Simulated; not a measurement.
ZnGeP2 (chalcopyrite)

```
ZnGeP2
1.0
   -2.71210     2.71210     5.35473
    2.71210    -2.71210     5.35473
    2.71210     2.71210    -5.35473
Zn Ge P
2 2 4
Direct
  0.75000   0.25000   0.50000
  0.00000   0.00000   0.00000
  0.25000   0.75000   0.50000
  0.50000   0.50000   0.00000
  0.12667   0.12500   0.50167
  0.62333   0.62500   0.49833
  0.37500   0.87333   0.99833
  0.87500   0.37667   0.00167
```

E(V) scan at fixed shape, V₀ the volume above. The atoms relax within the cell's symmetry.

Computed with PBEsol (plane waves to 420 eV, PAW, scalar-relativistic). k mesh 9×9×9 (Γ-centred), Fermi-Dirac smearing 0.05 eV. Energies are smeared free energies. With the shape held, the modulus is that of even scaling; a crystal free to change shape is softer. Relaxed ZnGeP2 has the space group of a phase filed in the COD or a table of measured cells, and wasn't matched to it further. ZnGeP2 was relaxed with its symmetry unable to fall. ΔE is measured from the relaxed starting cell.

| V (Å³/atom) | ΔE (meV/atom) |
|---|---|
| 18.512 | 20.7 |
| 18.709 | 14.1 |
| 18.906 | 8.8 |
| 19.102 | 4.9 |
| 19.299 | 2.1 |
| 19.496 | 0.5 |
| 19.693 | 0.0 |
| 19.890 | 0.5 |
| 20.087 | 2.0 |
| 20.284 | 4.4 |
| 20.481 | 7.6 |
| 20.678 | 11.7 |
| 20.875 | 16.5 |

Q: What is the fitted pressure derivative B₀′?

A: 4.5.

Q: What bulk modulus at fixed cell shape B₀ follows from a third-order Birch-Murnaghan fit?

A: 83.3 GPa.

(Under strain, the slope of the energy per volume gives the stress and its curvature an elastic modulus.)
